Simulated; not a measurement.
The cell below belongs to a search over invented structures; it isn't taken from experiment.

Input and command of a plane-wave DFT calculation:

```yaml
crystal:
  lattice:
    - [4.5672813975, 0.0, 0.0]
    - [-2.2836406987, 3.9553817164, 0.0]
    - [0.0, 0.0, 4.8745265059]
  atoms:
    - { symbol: Ta, position: [0.3333333333, 0.6666666667, 0.0] }
    - { symbol: Ta, position: [0.6666666667, 0.3333333333, 0.0] }
    - { symbol: Co, position: [0.3333333333, 0.6666666667, 0.5], spin: 0.89 }
    - { symbol: Co, position: [0.6666666667, 0.3333333333, 0.5], spin: 0.89 }
    - { symbol: Co, position: [0.0, 0.0, 0.0] }
    - { symbol: Ge, position: [0.0, 0.0, 0.5] }
basis:
  ecutwfc: 420
kpoints:
  mp_grid: { grid: [12, 12, 8] }
hamiltonian:
  xc: pbe
scf:
  occupations: { method: gaussian, width: 0.1 }
output:
  forces: true
  stress: true
  eigenvalues: true
  populations: true
magnetization:
  spin_polarized: true
relax:
  adjacent_minimum: "off"
  f_tol: 0.01
  max_steps: 80
  cell: { stress_tol: 0.05 }
```

```bash
dft run input.yaml --threads 1 --pin off --max-ram 2560MiB --backend cpu --events-out ev --progress --plain --runs-dir out
```

Processor: Arm Neoverse V1, 1 thread, on a host shared with other jobs.

Task: How long does it run, and how much memory does it take?

Result: About 6 min, peak memory 0.95 GiB. It solves 56 bands at 95 k points (after reduction by symmetry) with about 1739 plane waves (on the last cell), in 43 SCF iterations over 4 ionic steps.
